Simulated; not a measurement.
LiNbO3 in space group R-3c (No. 167; Li on 6a, Nb on 6b, O on 18e) at seven volumes, the unnamed program at the PBEsol level (PAW), shape and atoms relaxed at each. One row is withheld.

```json
[
 {"V (Å³/atom)": "9.630", "P (GPa)": "18.02", "gap on the k-mesh (eV)": "2.75"},
 {"V (Å³/atom)": "9.947", "P (GPa)": "10.96", "gap on the k-mesh (eV)": "2.70"},
 {"V (Å³/atom)": "10.265", "P (GPa)": "?", "gap on the k-mesh (eV)": "?"},
 {"V (Å³/atom)": "10.582", "P (GPa)": "0.00", "gap on the k-mesh (eV)": "2.56"},
 {"V (Å³/atom)": "10.899", "P (GPa)": "-4.19", "gap on the k-mesh (eV)": "2.46"},
 {"V (Å³/atom)": "11.217", "P (GPa)": "-7.63", "gap on the k-mesh (eV)": "2.37"},
 {"V (Å³/atom)": "11.534", "P (GPa)": "-10.49", "gap on the k-mesh (eV)": "2.27"}
]
```

Q: Fit the shown pressures and predict the withheld one.

A: P = (3/2)B₀(x^(7/2) − x^(5/2))[1 + (3/4)(B′ − 4)(x − 1)] with x = (V₀/V)^(2/3). Least squares on the six rows gives V₀ = 10.582 Å³/atom, B₀ = 151 GPa, B′ = 5.00. At V = 10.265, x = 1.0205 and P = 4.96 GPa. The run itself gave 4.99 GPa.

Q: Do the same for the gap.

A: A parabola in y = ln(V/V₀) gives E_g = 2.55 + (-2.7)y + (-7)y² eV; at y = -0.0304 that is 2.63 eV. The run gave 2.66 eV.

The workflow started from a Materials Project entry (that database holds measured and hypothetical structures alike); the Crystallography Open Database files this formula in space group No. 167, but the cells were not matched. It is not the phase usual at ambient conditions (space group No. 161). The cell was relaxed with PBEsol under the symmetry of its start; its stability against distortions is not shown here. The run is not spin-polarised. Spin–orbit coupling is left out wherever it is not named.

Potentials: the earlier of the program's two PAW sets. The files were generated under PBE; for other functionals the program regenerates the frozen cores, and for LDA and PBEsol the local potential too.
